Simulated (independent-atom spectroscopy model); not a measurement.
**Electron backscattering and penetration of Zr**

Material: Zr, density 6.51 g/cm³ (nominal value). Monte Carlo simulation with 6000 electron tracks, free-atom Dirac elastic cross sections and the Joy-Luo stopping power; no straggling, secondaries or channelling.

Beam tilt 30° from the normal.

```
beam (keV)  backscatter coefficient  mean exit energy / beam energy  depth holding 99 % of tracks (nm)  median deposition depth (nm)  radius holding 90 % of exits (nm)
         3                     0.40                            0.72                                 76                            21                                 37
        30                     0.41                            0.74                               2700                           790                               1600
        50                     0.42                            0.75                               6400                          1900                               3600
```

Run: 3.2 s of CPU time on 1 thread of Intel(R) Xeon(R) Processor @ 2.60GHz (shared host), peak memory 0.87 GiB.
